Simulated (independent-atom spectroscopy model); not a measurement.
# Electron backscattering and penetration of MoS₂

Material: MoS₂, density 5.06 g/cm³ (nominal value). Simulated by single-scattering Monte Carlo in a thick homogeneous target (6000 tracks per energy, so values carry statistical noise): Dirac partial-wave elastic cross sections of free atoms and continuous slowing down by the Joy-Luo formula, without straggling or secondary electrons. Tracks are followed down to 3 % of the beam energy or 100 eV, whichever is larger.

Beam tilt 70° from the normal.

```tsv
beam (keV)	backscatter coefficient	mean exit energy / beam energy	depth holding 99 % of tracks (nm)	median deposition depth (nm)	radius holding 90 % of exits (nm)
5	0.56	0.78	160	37	100
10	0.58	0.81	500	120	310
20	0.58	0.82	1500	400	930
```

Run: 0.94 s of CPU time on 1 thread of Intel(R) Xeon(R) Processor @ 2.60GHz (shared host), peak memory 0.87 GiB.
